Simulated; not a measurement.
Li (dhcp (α-La type)), relaxed with PBE (plane waves, PAW): a = b = 3.053 Å, c = 10.015 Å, α = β = 90.00°, γ = 120.00°.

The same phase is relaxed and computed with PBE+D3(BJ) in the same code. What is the cell now?

a = 2.9573 Å, b = 2.9573 Å, c = 9.6447 Å, α = 90.00°, β = 90.00°, γ = 120.00°.

Not the usual ambient phase: Li, dhcp (α-La type). All cells were relaxed under the symmetry of their starts (and spin orders); stability against distortions was not tested throughout.

Potentials: the later of the program's two PAW sets.

The program is a plane-wave DFT code.
